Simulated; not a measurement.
A run. Input:

Input:
```yaml
crystal:
  lattice:
    - [1.8728140597, -3.251596633, 0.0]
    - [1.8728140597, 3.251596633, 0.0]
    - [0.0, 0.0, 6.284625471]
  atoms:
    - { symbol: Ca, position: [0.8340926534, 0.1659073466, 0.75] }
    - { symbol: Ca, position: [0.1659073466, 0.8340926534, 0.25] }
kpoints:
  mp_grid: { grid: [13, 13, 7] }
basis: { xc_grid: 2 }
hamiltonian:
  xc: lda
  pseudopotentials: { kind: paw }
scf:
  occupations: { method: gaussian, width: 0.1 }
relax:
  f_tol: 0.01
  max_steps: 60
  cell: { stress_tol: 0.004 }
output: { eigenvalues: true }
```

Output (shortened):

```
Pseudopotential: Ca, paw, valence charge 10
Functional definition: SPW92
Crystal: 2 atoms, lattice volume = 76.542 Å³
Basis set: ecut = 420 eV, 1517 PW (Γ), exchange–correlation on 54×54×90 points (8 copies of the dense FFT grid, shifted against one another)
Bands: 14, of which v1, the nominal top of the filled ones, is band 10 counted from 1 (9 counted from 0)
Symmetry: 8 space group operations
Space group: Cmcm (ITA 63), of the structure as read, at distance tolerance 4.2e-5 Å
k-points: 196 of 1183
SCF iter   1: F=—  HF=-3545.206661 eV  |F-HF|=—  |Δ(HF+E_count)|=         —  Δρ=4.09e-3  dr2=8.17e-3  ethr=1.77e-3  ⟨swp⟩=7.2  Hψ=18082  notcnv=0
preconditioner: auto → Kerker (q_TF=auto, 2.181 Å⁻¹)
SCF iter   2: F=—  HF=-3545.206293 eV  |F-HF|=—  |Δ(HF+E_count)|=   3.69e-4  Δρ=2.28e-3  dr2=2.67e-3  ethr=4.08e-5  ⟨swp⟩=1.3  Hψ=4465  notcnv=0
SCF iter   3: F=—  HF=-3545.206280 eV  |F-HF|=—  |Δ(HF+E_count)|=   1.24e-5  Δρ=3.72e-4  dr2=1.78e-4  ethr=1.33e-5  ⟨swp⟩=2.2  Hψ=3453  notcnv=0
SCF iter   4: F=—  HF=-3545.206279 eV  |F-HF|=—  |Δ(HF+E_count)|=   1.53e-6  Δρ=9.90e-5  dr2=8.75e-6  ethr=8.90e-7  ⟨swp⟩=1.0  Hψ=2745  notcnv=0
SCF iter   5: F=—  HF=-3545.206277 eV  |F-HF|=—  |Δ(HF+E_count)|=   1.50e-6  Δρ=1.21e-5  dr2=1.58e-7  ethr=4.37e-8  ⟨swp⟩=1.8  Hψ=2969  notcnv=0
SCF iter   6: F=-3545.206277 eV  HF=-3545.206277 eV  |F-HF|=8.89e-10  |Δ(HF+E_count)|=   3.32e-8  Δρ=3.25e-6  dr2=1.08e-8  ethr=5.00e-10  ⟨swp⟩=5.1  Hψ=12574  notcnv=0
SCF 1 converged in 6 iterations: F = -3545.206277 eV  dr2 = 1.08e-8
relax step   1: F+E_penalty+E_count = -3545.20627708 eV  Δ(F+E_penalty+E_count) = +0.000e0 eV  max|allowed force component| = 1.071e-3 eV/Å  Δτ_max = 0.0000 Å  P = -0.021 GPa  Ω = 76.542 Å³  (6 SCF iters, dr2 threshold 1.00e-7 eV, accepted)
Crystal: 2 atoms, lattice volume = 76.499 Å³
Basis set: ecut = 420 eV, 1521 PW (Γ), exchange–correlation on 54×54×90 points (8 copies of the dense FFT grid, shifted against one another)
iter 1 solved again at ethr=1.85e-7 eV; its pass at ethr=3.10e-3 eV (dr2=3.70e-5 eV) is discarded
SCF iter   1: F=—  HF=-3545.206737 eV  |F-HF|=—  |Δ(HF+E_count)|=         —  Δρ=7.60e-5  dr2=3.38e-6  ethr=1.85e-7  ⟨swp⟩=3.4  Hψ=22743  notcnv=0
preconditioner: auto → Kerker (q_TF=auto, 2.182 Å⁻¹)
SCF iter   2: F=—  HF=-3545.206737 eV  |F-HF|=—  |Δ(HF+E_count)|=   2.76e-7  Δρ=4.73e-5  dr2=1.45e-6  ethr=1.69e-8  ⟨swp⟩=1.0  Hψ=2760  notcnv=0
SCF iter   3: F=-3545.206737 eV  HF=-3545.206737 eV  |F-HF|=7.84e-9  |Δ(HF+E_count)|=   2.27e-7  Δρ=5.72e-6  dr2=4.11e-8  ethr=9.97e-10  ⟨swp⟩=3.1  Hψ=10192  notcnv=0
SCF 2 converged in 3 iterations: F = -3545.206737 eV  dr2 = 4.11e-8
relax step   2: F+E_penalty+E_count = -3545.20673749 eV  Δ(F+E_penalty+E_count) = -4.604e-4 eV  max|allowed force component| = 1.017e-3 eV/Å  Δτ_max = 0.0007 Å  P = -0.004 GPa  Ω = 76.499 Å³  energy of the carried Pulay correction = +7.102e-7 eV  (3 SCF …
Crystal: 2 atoms, lattice volume = 76.508 Å³
iter 1 solved again at ethr=1.80e-7 eV; its pass at ethr=3.10e-3 eV (dr2=3.60e-5 eV) is discarded
SCF iter   1: F=—  HF=-3545.206879 eV  |F-HF|=—  |Δ(HF+E_count)|=         —  Δρ=8.04e-5  dr2=4.45e-6  ethr=1.80e-7  ⟨swp⟩=3.9  Hψ=22911  notcnv=0
preconditioner: auto → Kerker (q_TF=auto, 2.182 Å⁻¹)
SCF iter   2: F=—  HF=-3545.206880 eV  |F-HF|=—  |Δ(HF+E_count)|=   3.53e-7  Δρ=5.14e-5  dr2=2.10e-6  ethr=2.22e-8  ⟨swp⟩=1.0  Hψ=2744  notcnv=0
SCF iter   3: F=—  HF=-3545.206880 eV  |F-HF|=—  |Δ(HF+E_count)|=   2.37e-7  Δρ=7.47e-6  dr2=5.94e-8  ethr=1.05e-8  ⟨swp⟩=1.1  Hψ=2755  notcnv=0
SCF iter   4: F=-3545.206880 eV  HF=-3545.206880 eV  |F-HF|=8.14e-10  |Δ(HF+E_count)|=   1.04e-8  Δρ=1.71e-6  dr2=1.92e-9  ethr=2.07e-10  ⟨swp⟩=4.1  Hψ=8231  notcnv=0
SCF 3 converged in 4 iterations: F = -3545.206880 eV  dr2 = 1.92e-9
relax step   3: F+E_penalty+E_count = -3545.20687977 eV  Δ(F+E_penalty+E_count) = -1.423e-4 eV  max|allowed force component| = 4.388e-4 eV/Å  Δτ_max = 0.0018 Å  P = +0.000 GPa  Ω = 76.508 Å³  energy of the carried Pulay correction = +8.136e-7 eV  (4 SCF …
Crystal: 2 atoms, lattice volume = 76.508 Å³
iter 1 solved again at ethr=1.28e-9 eV; its pass at ethr=3.10e-3 eV (dr2=2.56e-7 eV) is discarded
SCF iter   1: F=—  HF=-3545.206881 eV  |F-HF|=—  |Δ(HF+E_count)|=         —  Δρ=1.03e-5  dr2=4.63e-8  ethr=1.28e-9  ⟨swp⟩=3.3  Hψ=22157  notcnv=0
preconditioner: auto → Kerker (q_TF=auto, 2.182 Å⁻¹)
SCF iter   2: F=—  HF=-3545.206881 eV  |F-HF|=—  |Δ(HF+E_count)|=   1.29e-8  Δρ=6.31e-6  dr2=2.11e-8  ethr=2.31e-10  ⟨swp⟩=1.0  Hψ=2744  notcnv=0
SCF iter   3: F=—  HF=-3545.206881 eV  |F-HF|=—  |Δ(HF+E_count)|=   9.40e-9  Δρ=9.04e-7  dr2=6.51e-10  ethr=1.06e-10  ⟨swp⟩=1.2  Hψ=2785  notcnv=0
SCF iter   4: F=-3545.206881 eV  HF=-3545.206881 eV  |F-HF|=6.37e-12  |Δ(HF+E_count)|=  3.27e-11  Δρ=1.88e-7  dr2=1.71e-11  ethr=1.00e-12  ⟨swp⟩=4.1  Hψ=8978  notcnv=0
SCF 4 converged in 4 iterations: F = -3545.206881 eV  dr2 = 1.71e-11
relax step   4: F+E_penalty+E_count = -3545.20688139 eV  Δ(F+E_penalty+E_count) = -1.624e-6 eV  max|allowed force component| = 3.499e-4 eV/Å  Δτ_max = 0.0006 Å  P = +0.000 GPa  Ω = 76.508 Å³  energy of the carried Pulay correction = +8.098e-7 eV  (4 SCF …
Crystal: 2 atoms, lattice volume = 76.508 Å³
iter 1 solved again at ethr=4.37e-9 eV; its pass at ethr=3.10e-3 eV (dr2=8.73e-7 eV) is discarded
SCF iter   1: F=—  HF=-3545.206883 eV  |F-HF|=—  |Δ(HF+E_count)|=         —  Δρ=2.13e-5  dr2=1.74e-7  ethr=4.37e-9  ⟨swp⟩=3.2  Hψ=21952  notcnv=0
preconditioner: auto → Kerker (q_TF=auto, 2.182 Å⁻¹)
SCF iter   2: F=—  HF=-3545.206883 eV  |F-HF|=—  |Δ(HF+E_count)|=   5.19e-8  Δρ=1.26e-5  dr2=7.57e-8  ethr=8.68e-10  ⟨swp⟩=1.0  Hψ=2744  notcnv=0
SCF iter   3: F=—  HF=-3545.206883 eV  |F-HF|=—  |Δ(HF+E_count)|=   3.90e-8  Δρ=1.66e-6  dr2=2.95e-9  ethr=3.79e-10  ⟨swp⟩=1.2  Hψ=2797  notcnv=0
SCF iter   4: F=—  HF=-3545.206883 eV  |F-HF|=—  |Δ(HF+E_count)|=  4.50e-11  Δρ=7.36e-7  dr2=3.49e-10  ethr=1.47e-11  ⟨swp⟩=2.0  Hψ=4301  notcnv=0
SCF iter   5: F=-3545.206883 eV  HF=-3545.206883 eV  |F-HF|=9.09e-13  |Δ(HF+E_count)|=  4.77e-11  Δρ=8.48e-8  dr2=6.20e-12  ethr=1.00e-12  ⟨swp⟩=4.0  Hψ=9531  notcnv=0
SCF 5 converged in 5 iterations: F = -3545.206883 eV  dr2 = 6.20e-12
relax step   5: F+E_penalty+E_count = -3545.20688310 eV  Δ(F+E_penalty+E_count) = -1.709e-6 eV  max|allowed force component| = 1.296e-4 eV/Å  Δτ_max = 0.0013 Å  P =  0.000 GPa  Ω = 76.508 Å³  energy of the carried Pulay correction = +8.065e-7 eV  (5 SCF …
Crystal: 2 atoms, lattice volume = 76.508 Å³
iter 1 solved again at ethr=1.06e-7 eV; its pass at ethr=3.10e-3 eV (dr2=2.11e-5 eV) is discarded
SCF iter   1: F=—  HF=-3545.206883 eV  |F-HF|=—  |Δ(HF+E_count)|=         —  Δρ=3.76e-6  dr2=6.21e-10  ethr=1.06e-7  ⟨swp⟩=3.2  Hψ=25822  notcnv=0
preconditioner: auto → Kerker (q_TF=auto, 2.182 Å⁻¹)
SCF iter   2: F=—  HF=-3545.206883 eV  |F-HF|=—  |Δ(HF+E_count)|=   2.92e-9  Δρ=1.92e-6  dr2=1.65e-10  ethr=3.10e-12  ⟨swp⟩=3.2  Hψ=6373  notcnv=0
SCF iter   3: F=—  HF=-3545.206883 eV  |F-HF|=—  |Δ(HF+E_count)|=   2.53e-9  Δρ=7.46e-8  dr2=1.11e-12  ethr=8.24e-13 (applied; sched 1.00e-12)  ⟨swp⟩=1.1  Hψ=2845  notcnv=0
SCF iter   4: F=—  HF=-3545.206883 eV  |F-HF|=—  |Δ(HF+E_count)|=    0.00e0  Δρ=2.68e-8  dr2=2.32e-13  ethr=1.00e-12  ⟨swp⟩=4.6  Hψ=10799  notcnv=0
SCF iter   5: F=-3545.206883 eV  HF=-3545.206883 eV  |F-HF|=4.55e-13  |Δ(HF+E_count)|=  9.09e-13  Δρ=5.82e-9  dr2=2.22e-14  ethr=1.00e-12  ⟨swp⟩=3.8  Hψ=7755  notcnv=0
SCF 6 converged in 5 iterations: F = -3545.206883 eV  dr2 = 2.22e-14
relax step   6: F+E_penalty+E_count = -3545.20688298 eV  Δ(F+E_penalty+E_count) = +1.229e-7 eV  max|allowed force component| = 1.296e-4 eV/Å  Δτ_max = 0.0000 Å  P =  0.000 GPa  Ω = 76.508 Å³  stress off target by 1.36e-3 GPa  SCF on the basis re-selected at …
basis re-selected at this cell: Δ(F+E_penalty+E_count) = +1.229e-7 eV, ΔP =  0.000 GPa vs the last step
the relaxation is at rest under the 8 symmetry operations that the run kept from its start: a minimum is not shown …
SCF converged after 5 iterations
Stability not checked: this state was not tested for a lower state beside it, because too few of the mixer's solves of this state at the end of the SCF gave a …
Free energy (F): -3545.206883 eV
Harris-Foulkes:  -3545.206883 eV  (|F-HF|=4.55e-13)
Internal energy: -3545.196769 eV  (E = F + TS)
E sigma→0 (E₀):  -3545.201826 eV
Entropy (-TS):   -0.010114 eV (-5.057 meV/atom)
Fermi energy:    5.502998 eV
--- Per-component energies (eV) ---
  E_band       = -334.031772
  E_kinetic    = 551.837073
  E_local      = -1643.248010  (includes V_loc(G=0)·N_el)
  E_nonlocal   = 134.542708
  E_hartree    = 545.801630
  E_xc         = -268.041177
  E_vxc        = -336.864215  (∫ρ·V_xc dr)
  E_paw        = -1632.410160  (= ΣΔE_a)
  E_vpaw       = -131.902578  (= ΣTr[D̂ρ^β])
  E_aug_tail   = -0.000010  (compensation charges beyond the density's cutoff)
  E_ewald      = -1234.245154
  E_core_change = 0.566332  (= ΣΔE_core)
  E_smearing   = -0.010114  (= −TS)
  E_closure    = 0.000000  (closes the sum)
  Σ components = -3545.206883   (vs F -3545.206883, Δ=0.00e0)
  [band-id]    e_kinetic+e_local+e_nonlocal+2·e_hartree+e_vxc+e_vpaw+e_augmentation_tail = -334.031773   (vs E_band -334.031772, Δ=-3.04e-7)
--- Forces (eV/Å), atoms counted from 1 ---
  atom   1  Ca     0.00000000     0.00012962     0.00000000
  atom   2  Ca     0.00000000    -0.00012962     0.00000000
  max |Σ_I F_I| component: 6.94e-18 eV/Å
--- Stress (GPa, compression-positive) ---
        0.001358       0.000000       0.000000
        0.000000      -0.001291       0.000000
        0.000000       0.000000      -0.000138
  P = ⅓ Tr σ =  0.0000 GPa ( 0.000 kbar)
--- Band table (eV; the first three rows and the last of 196) ---
  k-point 0: bands = ["-35.9844", "-35.9633", "-17.3136", "-17.1514", "-17.1512", "-17.1261", "-17.1260", "-17.1174", "1.2484", "4.3022", "5.3541", "7.6936", "7.7842", "7.7871"]
  k-point 1: bands = ["-35.9834", "-35.9643", "-17.3041", "-17.1501", "-17.1500", "-17.1273", "-17.1273", "-17.1273", "1.3414", "3.9349", "5.6483", "7.6073", "7.7601", "7.7628"]
  k-point 2: bands = ["-35.9805", "-35.9673", "-17.2773", "-17.1550", "-17.1466", "-17.1465", "-17.1308", "-17.1308", "1.6152", "3.2817", "6.1238", "7.3648", "7.7311", "7.7335"]
  k-point 195: bands = ["-35.9587", "-35.9571", "-17.3240", "-17.3164", "-17.1817", "-17.1794", "-17.1723", "-17.1656", "4.5124", "4.7214", "5.7041", "5.8008", "6.8191", "7.0035"]
--- Relaxed structure (5 steps of the walk, 5 accepted, 1 SCFs on fresh bases) ---
  F+E_penalty+E_count = -3545.20688298 eV   max|allowed force component| = 1.296e-4 eV/Å   (the final SCF, on the basis selected at the relaxed cell)
  cell:  # Å, volume = 76.5082 Å³
    - [1.8805065839998705, -3.258020139385273, 2.4818424585340715e-19]
    - [1.8805065839998705, 3.258020139385273, 2.4818424585340715e-19]
    - [8.328349656030981e-19, 0.0, 6.243808550413134]
  atoms:
    - { symbol: Ca, position: [0.833420744368021, 0.166579255631979, 0.7500000000000002] }
    - { symbol: Ca, position: [0.166579255631979, 0.833420744368021, 0.25] }
```

Cost: roughly 60 core-seconds on shared cores.

Space group P6_3/mmc (hcp (Mg type)). The first step of the workflow began from a Materials Project structure, measured or hypothetical; the Crystallography Open Database files this formula in space group No. 194, but the cells were not matched. It is not the phase usual at ambient conditions (space group No. 225). The LDA relaxation kept the symmetry of its start; its stability against distortions is not shown here. Point labels and valley counts follow the cell and symmetry of the run, lower than the named group.

Potentials: the later of the program's two PAW sets.

The program is a plane-wave DFT code.
